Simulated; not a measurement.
# SnPHO₅ — field gradients at the nuclei

The cell is a computed structure from the Materials Project (it need not be an observed phase).

```
Sn H P O
1.0
     5.35724    0.00000    0.00000
    -0.80793    5.29799    0.00000
    -2.36355   -2.50463    6.75011
Sn H P O
2 2 2 10
Direct
  0.50000 0.50000 0.50000
  0.00000 0.00000 0.00000
  0.65583 0.02264 0.68639
  0.34417 0.97736 0.31361
  0.09468 0.42994 0.76187
  0.90532 0.57006 0.23813
  0.34306 0.13186 0.26489
  0.77595 0.32467 0.65067
  0.76695 0.65153 0.38785
  0.17647 0.29256 0.91684
  0.17981 0.73878 0.86139
  0.82019 0.26122 0.13861
  0.82353 0.70744 0.08316
  0.23305 0.34847 0.61215
  0.22405 0.67533 0.34933
  0.65694 0.86814 0.73511
```

Atom numbers follow the list; atoms alike are taken as one site, whose name carries the number of the first.

Level of theory: DFT, r2SCAN, plane waves and PAW, scalar-relativistic, 500 eV cutoff, Γ-centred 5×5×4 k-points, Fermi–Dirac smearing 0.02 eV.

V_zz is the principal component of the electric field gradient with the largest magnitude, η = (V_xx − V_yy)/V_zz and C_Q = eQV_zz/h. Directions are in the Cartesian axes of the cell vectors above, for the atom listed; none is given where the gradient is under 0.02 or η is above 0.95.

| site | first atom | first shell | V_zz (10²¹ V/m²) | η | direction of V_zz (x, y, z) |
| --- | --- | --- | --- | --- | --- |
| Sn1 | 1 | 6 O at 2.05–2.09 Å | 2.04 | 0.60 | -0.12 0.73 -0.68 |
| Sn2 | 2 | 6 O at 2.05–2.10 Å | 5.65 | 0.47 | 0.87 0.37 0.32 |
| H | 3 | 1 O at 1.00 Å; also 1 O at 1.77 Å | 3.01 | 0.16 | -0.04 0.94 -0.35 |
| P | 5 | 4 O at 1.54–1.58 Å | 1.66 | 0.19 | 0.76 0.18 0.62 |
| O7 | 7 | 1 H at 1.00 Å, 2 Sn at 2.09–2.10 Å | -13.38 | 0.34 | 0.95 0.04 -0.31 |
| O8 | 8 | 1 P at 1.58 Å, 1 Sn at 2.08 Å; also 1 H at 1.77 Å | 10.93 | 0.67 | 0.85 -0.11 0.52 |
| O9 | 9 | 1 P at 1.54 Å, 1 Sn at 2.05 Å, angle 143° | 12.30 | 0.26 | 0.80 0.19 -0.57 |
| O10 | 10 | 1 P at 1.54 Å, 1 Sn at 2.06 Å, angle 139° | 12.01 | 0.35 | 0.10 0.82 -0.57 |
| O11 | 11 | 1 P at 1.54 Å, 1 Sn at 2.05 Å, angle 132° | 11.45 | 0.36 | -0.31 0.81 0.49 |

At H V_zz points along its bond to O (within 2°). 

At this cell the r2SCAN pressure is -6 GPa, so with r2SCAN the cell would shrink if it were relaxed. The entry's cell may itself be off. The largest force is 0.5 eV/Å, so the atoms aren't at the calculated equilibrium and relaxing them would move these values. Without spin–orbit coupling (the program notes it for Sn) the gradients can shift by some per cent, and by up to a factor of two, as the program warns. With these PAW files V_zz is typically within 2 to 3 % of all-electron values, but misses above 10 % occur on Sn.

The run took 2.1 min of wall time (2.1 min of CPU time) and 1.1 GiB at its peak, on 1 thread of Arm Neoverse V1 (aarch64; 8 cores open to the job, memory cap 2.5 GiB, no GPU), a shared host with a load of 0.6 a core.
